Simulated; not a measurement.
**Ti: one structure**

An unreduced description of a crystal follows.

```
CELL_PARAMETERS angstrom
     -3.01433     3.01433     0.00000
      6.02865     6.02865     6.02865
      6.02865     3.01433     3.01433
ATOMIC_POSITIONS crystal
  Ti 0.23506 0.21532 0.44865
  Ti 0.23506 0.46532 0.44865
```

Find the space group, the conventional cell and the occupied Wyckoff positions.

Cubic, point group m-3m, Pearson symbol cF8, diamond structure; the primitive cell holds 2 atoms. Sites, in one of the equivalent choices of origin:

Space group Fd-3m, origin choice 1 (No. 227); a = b = c = 6.029 Å, α = β = γ = 90.00°

```tsv
atom	site	symmetry	x	y	z
Ti	8a	-43m	0.0000	0.0000	0.0000
```

The structure was relaxed: PBE, magnetic, in a state not proven the lowest, no dispersion term. The cell is a decorated prototype, which may or may not be a known phase. Worked out with spglib and pymatgen to 0.01 Å.
